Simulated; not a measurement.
How much do the gradients of La7Rh3 depend on the method?

Cell: a computed structure from the Materials Project (it need not be an observed phase), its atoms then relaxed with PBE in this cell.

Space group P6_3mc (No. 186); a = 10.3159, c = 6.4882 Å, γ = 120.00°.

```
site  Wyckoff  site symmetry       x       y       z
 La1       2b            3m.  0.6667  0.3333  0.5598
 La3       6c            .m.  0.8747  0.7495  0.7858
 La9       6c            .m.  0.4607  0.9214  0.5968
  Rh       6c            .m.  0.1880  0.3760  0.8333
```

One atom of each set is listed.

First run. The numbers come from a DFT calculation (PBE, plane waves and PAW, scalar-relativistic, 420 eV cutoff, Γ-centred 4×4×5 k-points, Fermi–Dirac smearing 0.05 eV).

```
site  V_zz (10²¹ V/m²)     η
 La1             -4.05  0.00
 La3              6.70  0.52
 La9              7.56  0.67
  Rh              7.27  0.80
```

Second run. The same atoms and settings, except that the functional is r2SCAN and the cutoff is 500 eV.

Task: What does the second run give?

Result: 

```csv
site,V_zz,η,change of V_zz
La1,-4.92,0.00,-0.87
La3,6.37,0.73,-0.33
La9,7.44,0.69,-0.12
Rh,8.72,0.74,+1.45
```

The largest change of V_zz is on Rh, from 7.27 to 8.72. In per cent, |V_zz| changes by -5 to +22 on La, +20 on Rh (all sites that start above 2). Where |V_zz| stays above 0.1, η moves most on La3, from 0.52 to 0.73.

With no gap above 0.1 eV, as in a metal, the gradients can converge slowly in k. Without spin–orbit coupling (the program notes it for La and Rh) the gradients can shift by some per cent, and by up to a factor of two, as the program warns. With these PAW files V_zz is typically within 2 to 3 % of all-electron values, but misses above 10 % occur on Rh.

Run times: of two timed runs behind this (inputs of 20 atoms), the shorter needed 4.7 min of wall time and the longer 11 min, on 2 threads of Arm Neoverse V1. Launch command: `dft run input.yaml --threads 2 --pin off --max-ram 5120MiB --backend cpu --events-out ev --progress --plain --runs-dir out`. The hosts were shared, and the program was a development build.
